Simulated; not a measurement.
AlAs:
```
CELL_PARAMETERS angstrom
      4.00571     0.00000     0.00000
     -2.00285     3.46904     0.00000
      0.00000     0.00000     6.58785
ATOMIC_POSITIONS crystal
  Al 0.66667 0.33333 0.99977
  Al 0.33333 0.66667 0.49977
  As 0.66667 0.33333 0.62543
  As 0.33333 0.66667 0.12543
```

Relaxed with r²SCAN. Independent-particle spectrum: no excitons, no local fields, no scissors shift; 0.1 eV broadening; ε₁ of the summed bands alone.

Tabulate the dielectric function from DFT-r²SCAN with PAW potentials.



| E (eV) | ε₁ xx | ε₂ xx | ε₁ zz | ε₂ zz |
|---|---|---|---|---|
| 0.0 | 8.30 | 0.00 | 8.61 | 0.00 |
| 0.3 | 8.33 | 0.00 | 8.64 | 0.00 |
| 0.6 | 8.41 | 0.00 | 8.73 | 0.00 |
| 0.9 | 8.55 | 0.00 | 8.89 | 0.00 |
| 1.2 | 8.77 | 0.00 | 9.13 | 0.00 |
| 1.5 | 9.07 | 0.00 | 9.46 | 0.00 |
| 1.8 | 9.48 | 0.00 | 9.91 | 0.00 |
| 2.1 | 10.05 | 0.00 | 10.54 | 0.00 |
| 2.4 | 10.86 | 0.00 | 11.44 | 0.00 |
| 2.7 | 12.15 | 0.24 | 12.88 | 0.04 |
| 3.0 | 13.57 | 0.64 | 14.80 | 0.69 |
| 3.3 | 16.74 | 1.75 | 18.18 | 1.23 |
| 3.6 | 18.06 | 5.93 | 23.74 | 10.77 |
| 3.9 | 19.28 | 8.49 | 18.55 | 14.88 |
| 4.2 | 22.76 | 16.94 | 17.09 | 21.39 |
| 4.5 | 9.56 | 33.08 | 3.31 | 26.83 |
| 4.8 | -1.28 | 18.36 | -0.06 | 16.54 |
| 5.1 | 0.76 | 15.74 | 0.64 | 16.99 |
| 5.4 | -1.93 | 17.22 | -4.22 | 17.50 |
| 5.7 | -4.64 | 13.36 | -5.51 | 12.15 |
| 6.0 | -5.24 | 11.88 | -5.42 | 11.28 |
| 6.3 | -6.11 | 9.13 | -6.70 | 8.39 |
| 6.6 | -5.55 | 7.12 | -5.76 | 5.93 |
| 6.9 | -4.92 | 6.12 | -4.67 | 5.07 |
| 7.2 | -5.01 | 5.19 | -4.02 | 4.44 |
| 7.5 | -4.36 | 4.15 | -3.19 | 4.21 |
| 7.8 | -3.75 | 3.92 | -3.62 | 4.57 |
| 8.1 | -3.76 | 3.34 | -3.88 | 3.64 |
| 8.4 | -3.39 | 2.88 | -3.49 | 3.01 |
| 8.7 | -3.15 | 2.64 | -3.30 | 2.45 |
| 9.0 | -3.04 | 2.29 | -2.92 | 2.29 |
| 9.3 | -2.90 | 1.89 | -2.90 | 1.94 |
| 9.6 | -2.56 | 1.49 | -2.67 | 1.55 |
| 9.9 | -2.24 | 1.36 | -2.40 | 1.27 |
| 10.2 | -2.03 | 1.23 | -2.09 | 1.06 |
| 10.5 | -1.89 | 1.14 | -1.82 | 0.93 |
| 10.8 | -1.72 | 0.99 | -1.59 | 0.86 |
| 11.1 | -1.61 | 0.85 | -1.44 | 0.80 |
| 11.4 | -1.43 | 0.71 | -1.28 | 0.74 |
| 11.7 | -1.27 | 0.64 | -1.18 | 0.72 |
| 12.0 | -1.14 | 0.58 | -1.11 | 0.62 |

From ε at 2.8 eV (xx: 12.56 + 0.42i), find n, k, the normal reflectivity and the absorption coefficient.

n = 3.54, k = 0.059, R = 31 %, α = 2kE/ħc = 17000 cm⁻¹.

With all bands, ε∞ without local fields is 8.33 (xx = yy), 8.64 (zz).

Space group P6_3mc (wurtzite). A made-up cell: these elements were put on the sites of a structure type; the Crystallography Open Database copy checked does not list it. It is not the phase usual at ambient conditions (space group No. 216). The cell was relaxed with r²SCAN under the symmetry of its start; its stability against distortions is not shown here. Spin–orbit coupling is left out wherever it is not named.

Potentials: the later of the program's two PAW sets.
